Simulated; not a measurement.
Data sheet: SiGe (DFT)

SiGe:
```
CELL_PARAMETERS angstrom
      1.96046     1.13187     6.39176
     -1.96046     1.13187     6.39176
      0.00000    -2.26375     6.39176
ATOMIC_POSITIONS crystal
  Si 0.93885 0.93885 0.93885
  Si 0.06115 0.06115 0.06115
  Ge 0.43593 0.43593 0.43593
  Ge 0.56407 0.56407 0.56407
```

Space group R-3m (No. 166); conventional cell a = b = 3.921 Å, c = 19.175 Å, α = β = 90.00°, γ = 120.00°.

Method: DFT-PBEsol with PAW potentials. Geometry: relaxed at this level of theory. Other levels are named where they apply.

**Cell and energy**

Volume per atom: 21.27 Å³
Density: 3.93 g/cm³
Formation energy from the elements (no fitted shifts): 0.012 eV/atom

**Electronic structure**

- Band gap = 0.33 eV (indirect)
- Valence-band maximum = at Γ
- Conduction-band minimum = at F (3 equivalent valleys)
- Smallest direct gap on the standard path = 0.88 eV
- Electron effective mass = 0.11, 0.19, 0.90 mₑ (principal values)
- Electron effective mass with spin–orbit coupling = 0.11, 0.19, 0.90 mₑ (principal values)
- Weight of the conduction-edge state by species (Voronoi cells) = Si 55 %, Ge 45 %
- Hole effective mass, band 1 of 2 at the edge = 0.34 along x, 0.58 along z (mₑ)
- Hole effective mass, band 2 of 2 at the edge = 0.063 along x, 0.58 along z (mₑ)
- Hole effective mass with spin–orbit coupling = 0.11, 0.11, 0.58 mₑ (principal values)
- Weight of the valence-edge state by species (Voronoi cells) = Ge 51 %, Si 49 %
- HSE06 gap on the PBEsol cell = 1.01 eV
- Gap with spin–orbit coupling = 0.27 eV

**Mechanics**

- Bulk modulus (Birch–Murnaghan fit): 808 kbar
- Pressure derivative B′: 4.5
- Elastic constants (relaxed ions, GPa): C11 = 165, C12 = 44.2, C13 = 34.9, C14 = -12.3, C33 = 171, C44 = 50.8
- Mechanical stability: stable (all eigenvalues of C positive)
- Hill bulk and shear moduli: 81.0 and 56.6 GPa
- Young's modulus: 138 GPa
- Poisson's ratio: 0.22
- Debye temperature from the elastic constants: 451 K

**Dielectric response**

Electronic dielectric constant ε∞ (DFPT): 15.3 (xx = yy), 15.5 (zz)
Born charges (a third of the trace): Si -0.05, Ge +0.05 e

**Phonons**

- Highest zone-centre frequency (without LO–TO term) = 467 cm⁻¹
- Zone-centre stability = no imaginary mode at Γ

The start of the workflow was typed in or built on a structure type; neither database checked (COD, Materials Project) lists it. Its standing as an ambient phase is unchecked. The PBEsol relaxation kept the symmetry of its start. The references are the lowest solids computed at this level, not always the standard phases. Spin–orbit coupling is left out wherever it is not named.

Potentials: the earlier of the program's two PAW sets. The files were generated under PBE; for other functionals the program regenerates the frozen cores, and for LDA and PBEsol the local potential too.
